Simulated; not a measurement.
Given:

LiMgBN$_{2}$:
```
CELL_PARAMETERS angstrom
     -1.88481     1.88481     4.42999
      1.88481    -1.88481     4.42999
      1.88481     1.88481    -4.42999
ATOMIC_POSITIONS crystal
  Li 0.25000 0.75000 0.50000
  Mg 0.75000 0.25000 0.50000
  B  0.50000 0.50000 0.00000
  N  0.65085 0.65085 0.00000
  N  0.34915 0.34915 0.00000
```

This is the r²SCAN-relaxed structure.

All from plane-wave PAW r²SCAN, unless another level is named.

Give the Bader charges.

Li +0.88, Mg +1.71, B +2.19, N -2.39 e.

Space group I-4m2. The workflow started from a Materials Project entry (that database holds measured and hypothetical structures alike); the Crystallography Open Database copy checked does not list it. With Li and Mg taken as one species the cell has the higher symmetry I4/mmm, so it may be an ordered model of a mixed-site phase. Whether it is the stable phase at ambient conditions was not checked. The cell was relaxed with r²SCAN under the symmetry of its start; its stability against distortions is not shown here.

Potentials: the later of the program's two PAW sets.
